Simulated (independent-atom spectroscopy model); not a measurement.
## X-ray reflectivity of NbN / Si

Simulated: specular X-ray reflectivity by Parratt recursion with Névot-Croce roughness and Henke factors; no beam divergence or background; θ is the grazing angle of incidence, not 2θ. Photon energy 8047.8 eV; layers from the top.

```
layer  density (g/cm³)  thickness (nm)  roughness of its top (nm)
  NbN             7.84            8.32                       0.73
   Si             2.33       substrate                       0.73
```

(θ (°), log₁₀ R): (0.100, -0.01), (0.150, -0.02), (0.200, -0.03), (0.250, -0.08), (0.300, -0.15), (0.350, -0.26), (0.400, -0.42), (0.450, -0.67), (0.500, -1.01), (0.550, -1.48), (0.600, -2.14), (0.650, -3.01), (0.700, -2.72), (0.750, -2.41), (0.800, -2.33), (0.850, -2.37), (0.900, -2.50), (0.950, -2.72), (1.000, -3.04), (1.050, -3.50), (1.100, -4.18), (1.150, -4.44), (1.200, -4.00), (1.250, -3.78), (1.300, -3.71), (1.350, -3.74), (1.400, -3.86), (1.450, -4.06), (1.500, -4.35), (1.550, -4.78), (1.600, -5.40), (1.650, -5.84), (1.700, -5.41), (1.750, -5.15), (1.800, -5.06), (1.850, -5.08), (1.900, -5.18), (1.950, -5.35), (2.000, -5.62), (2.050, -5.99), (2.100, -6.54), (2.150, -7.23), (2.200, -7.01), (2.250, -6.67), (2.300, -6.53), (2.350, -6.52), (2.400, -6.60), (2.450, -6.76), (2.500, -7.00), (2.550, -7.33)

The reflectivity stays below one half from 0.4° on. Away from its ends the grid shows 4 minima deeper than 0.02 in log₁₀ R, and log₁₀ R is -7.3 at 2.55°.
